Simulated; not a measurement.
## ScZn: course of a relaxation

Theory: DFT PBEsol, scalar-relativistic, plane waves, PAW. Settings: 420 eV cutoff, 14×14×14 k-mesh, Gaussian smearing of 0.10 eV, no spin polarisation.

What was changed: relaxed at 25 GPa.

Other phases may be more stable at this pressure.

Input:

```yaml
crystal:
  lattice:
    - [3.0953374779, 0.0, 0.0]
    - [0.0, 3.0953374779, 0.0]
    - [0.0, 0.0, 3.0953374779]
  atoms:
    - { symbol: Sc, position: [0.0, 0.0, 0.0] }
    - { symbol: Zn, position: [0.5, 0.5, 0.5] }
basis:
  ecutwfc: 420
kpoints:
  mp_grid: { grid: [14, 14, 14] }
hamiltonian:
  xc: pbesol
scf:
  occupations: { method: gaussian, width: 0.1 }
output:
  forces: true
  stress: true
  eigenvalues: true
relax:
  adjacent_minimum: "off"
  f_tol: 0.008
  max_steps: 50
  cell: { stress_tol: 0.08, p_target: 25.0 }
```

F is the free energy. Steps run on the plane waves of an earlier cell, but the last one, and at times one on the way, on a freshly chosen basis, so a repeated geometry can differ a little in energy. The relaxation lowers the enthalpy F + PV at the target pressure, so F itself can rise.

Steps:

```
step F − F(1) (eV) largest force component (eV/Å) V (Å³/atom) P (GPa)
   1         0.0000                           0.000       14.828    24.14
   2         0.0364                           0.000       14.711    25.55
   3         0.0220                           0.000       14.756    25.00
   4         0.0220                           0.000       14.756    25.00
```

Relaxed structure:

```yaml
crystal:
  lattice:
    - [3.09033, 0.00000, 0.00000]
    - [0.00000, 3.09033, 0.00000]
    - [0.00000, 0.00000, 3.09033]
  atoms:
    - { symbol: Sc, position: [0.00000, 0.00000, 0.00000] }
    - { symbol: Zn, position: [0.50000, 0.50000, 0.50000] }
```

It takes space group Pm-3m (No. 221, cubic). Conventional cell: a = 3.090 Å, b = 3.090 Å, c = 3.090 Å, α = 90.00°, β = 90.00°, γ = 90.00°. Sc (site symmetry m-3m) has 8 Zn at 2.68 Å as nearest neighbours. Zn (site symmetry m-3m) has 8 Sc at 2.68 Å as nearest neighbours.

The run converged. The run took about 12 core-seconds.